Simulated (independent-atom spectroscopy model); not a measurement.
## Simulated characterisation of ReB₂

Density 12.672 g/cm³ (from a cell in the Crystallography Open Database); formula mass 208 g/mol; mass fractions Re 89.6 %, B 10.4 %.

**Neutron scattering length density.** Computed from tabulated neutron scattering lengths and cross sections; absorption goes as the wavelength, and magnetic scattering is left out.

Wavelength 1 Å.

* Scattering length density: 7.27 × 10⁻⁶ Å⁻²
* Absorption coefficient: 33.2 cm⁻¹
* Incoherent coefficient: 0.158 cm⁻¹
* N × coherent cross section (no crystal structure): 0.649 cm⁻¹
* 1/e length, absorption and incoherent: 0.300 mm
* X-ray scattering length density at Cu Kα (rₑNΣf₁, Henke): 83.1 × 10⁻⁶ Å⁻²

**Ion backscattering.** Calculated for a thin film: kinematic factor at the mean atomic weight, Rutherford cross section in the laboratory frame with L'Ecuyer screening, area = atoms × cross section. Energy loss, isotope splitting and nuclear resonances are left out, resolution is ideal, and atoms about as light as the ion give no peak.

Conditions: 2 MeV ⁴He ions, scattering angle 170°.

```tsv
energy (keV)	assignment	relative intensity	kinematic factor	cross section (b/sr)
427	B	0.68	0.2136	0.0246
1836	Re	100.0	0.9182	7.28
```
